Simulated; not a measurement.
BaTiO3 (cubic perovskite), relaxed and computed with several functionals (plane waves, PAW). Much of their spread follows the volume that each gives.

| functional | V (Å³/atom) | B₀ by P(V) fit (GPa) |
|---|---|---|
| HSE06 | 12.58 | 186 |
| r²SCAN | 12.75 | 181 |
| PBE | 12.99 | ? |
| LDA | 12.19 | 195 |

Fit a straight line to ln B₀ against ln V and predict the withheld value.

Least squares on the 3 shown rows: ln B₀ = -1.63 × ln V + (9.350), with a scatter of 0.2 %. For PBE this gives 176. The run itself gave 163, a miss of 8.0 % of that, well beyond the scatter: the line misses something about this case.

Not the usual ambient phase: BaTiO3, cubic perovskite. Unstable at this level: BaTiO3, cubic perovskite with r²SCAN; BaTiO3, cubic perovskite with LDA. All cells were relaxed under the symmetry of their starts (and spin orders); stability against distortions was not tested throughout. Named crystals with no word on spin ran without spin polarisation. Scalar-relativistic: spin–orbit coupling is off unless named, which matters more the heavier the elements.

Potentials: the earlier of the program's two PAW sets. The files were generated under PBE; for other functionals the program regenerates the frozen cores, and for LDA and PBEsol the local potential too.

The program is a plane-wave DFT code.
